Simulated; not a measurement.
## Data sheet: SnMo2N (DFT)

SnMo₂N:
```
CELL_PARAMETERS angstrom
      3.26476     0.00000     0.00000
     -1.63238     2.82737     0.00000
      0.00000     0.00000    12.87418
ATOMIC_POSITIONS crystal
  Sn 0.33333 0.66667 0.75000
  Sn 0.66667 0.33333 0.25000
  Mo 0.33333 0.66667 0.07520
  Mo 0.66667 0.33333 0.57520
  Mo 0.66667 0.33333 0.92480
  Mo 0.33333 0.66667 0.42480
  N  0.00000 0.00000 0.00000
  N  0.00000 0.00000 0.50000
```

Space group P6_3/mmc (No. 194); conventional cell a = b = 3.265 Å, c = 12.874 Å, α = β = 90.00°, γ = 120.00°.

Method: r²SCAN in a plane-wave PAW code. The cell and atoms are relaxed at this level. Other levels are named where they apply.

Cell and energy:

```json
{
 "volume_per_atom": "14.85 Å³",
 "density": "9.07 g/cm³",
 "Formation energy from the elements (no fitted shifts)": "-0.016 eV/atom"
}
```

Electronic structure:

```json
{
 "electronic_character": "metallic (no gap)",
 "Density of states at the Fermi level": "0.85 states/eV per atom (mean over ±0.08 eV)",
 "Gap with spin–orbit coupling": "none (metallic)"
}
```

Magnetism:

```json
{
 "magnetic_order": "non-magnetic (starting moments vanished)"
}
```

Mechanics:

```json
{
 "Bulk modulus (Birch–Murnaghan fit)": "173 GPa",
 "Pressure derivative B′": "5.6"
}
```

Charges:

```json
{
 "bader_charges": "Sn -0.30, Mo +0.89, N -1.48 e"
}
```

The start of the workflow was typed in or built on a structure type; neither database checked (COD, Materials Project) lists it. Whether it is the stable phase at ambient conditions was not checked. The cell was relaxed with r²SCAN under the symmetry of its start; whether a distortion lowers the energy is not shown. The workflow began spin-polarised and lost its moments. The references are the lowest solids computed at this level, not always the standard phases (solids in place of the gases). Scalar-relativistic: spin–orbit coupling is off unless named, which matters more the heavier the elements.

Potentials: the earlier of the program's two PAW sets. The files were generated under PBE; for other functionals the program regenerates the frozen cores, and for LDA and PBEsol the local potential too.
